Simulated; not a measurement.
BiRh: stiffness from a series of strains

```
CELL_PARAMETERS angstrom
4.09400 0.00000 0.00000
-2.04700 3.54551 0.00000
0.00000 0.00000 5.66300
ATOMIC_POSITIONS crystal
Bi 0.33333 0.66667 0.25000
Bi 0.66667 0.33333 0.75000
Rh 0.00000 0.00000 0.00000
Rh 0.00000 0.00000 0.50000
```

Atom numbers follow the list: Bi1, Bi2, Rh3, Rh4.

The geometry is COD entry 9008914, unchecked; take it as a test cell.

Spin–orbit coupling is left out, though it moves levels of the heavy atoms by tenths of an eV or more.

Theory: DFT, LDA, all-electron LAPW, scalar-relativistic.

Sampling and basis: a Γ-centred 12×12×7 k mesh, Fermi–Dirac smearing of 0.03 eV, basis error target 1 meV/atom, no spin polarisation.

The strain is applied along the Cartesian axes of the cell as listed (the other components stay zero). Fractional coordinates are held (clamped ions).

σ is the change of stress from the unstrained cell, whose pressure is -2.70 GPa (positive in compression); in σ tension is positive, so slopes are stress–strain coefficients at that pressure. In a metal the k mesh adds noise.

Only quantities that a quadratic follows smoothly over the whole series are listed; rougher ones are left out.

```
εxx = εyy  σzz (GPa)  σxx (GPa)
  -0.0200      -4.21      -6.43
   0.0000       0.00       0.00
   0.0100       1.71       2.70
   0.0200       3.20       5.09
```

**Question.** Fit the series and read off the stiffness at zero strain.

**Answer.** Least-squares fits y = p0 + p1 x + p2 x² to the rows give σzz (GPa): p1 = 185, p2 = -1200; σxx (GPa): p1 = 288, p2 = -1700. So C13 + C23 = 185 GPa and C11 + C12 = 288 GPa, for these axes.

**Question.** One run, at εxx = εyy = -0.0100, is withheld. Predict its row.

**Answer.** The fits give -1.98, -3.05; the run gave -1.96, -3.04.

Run times: 5 timed runs behind this (inputs of 4 atoms) took 85 s to 4.3 min of wall time each (median 85 s), on one thread of Arm Neoverse V2 or Intel Xeon Platinum 8488C (Sapphire Rapids). Launch command: `dft run input.yaml --threads 1 --pin off --max-ram 4096MiB --backend cpu --events-out ev --progress --plain --runs-dir out`. The hosts were shared, and the program was a development build.
